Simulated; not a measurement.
Method: PBEsol, scalar-relativistic; no spin polarisation; PAW, 600 eV, Γ-centred 10×10×10 mesh, 0.05 eV Gaussian smearing. The datasets are the program's generated set soft_2.

A compound XHg2 has these computed properties.

```yaml
Space_group: I4/mmm (No. 139)
Conventional_cell: a = 4.166 Å, b = 4.166 Å, c = 11.003 Å, α = 90.00°, β = 90.00°, γ = 90.00°
Volume: 31.83 Å³/atom
Band_gap: zero (metallic)
Density_of_states_at_the_Fermi_level: about 0.5 states/(eV·atom)
Formation_energy_from_the_elements_0_K_uncorrected: -0.43 eV/atom
```

Sites: X on 2a, Hg on 4e.

Which element is X?
A. Ra
B. Th
C. Ac
D. Fr

A. X is Ra, so the compound is RaHg2.

The start was a prototype's sites filled with these elements, not a measured cell.

Spin–orbit coupling, which matters for such heavy elements, is left out.

Time and hardware: the PBEsol single point behind this (3 atoms in its input) took 64 s of wall time on 4 threads (processor not recorded). The program was a development build.
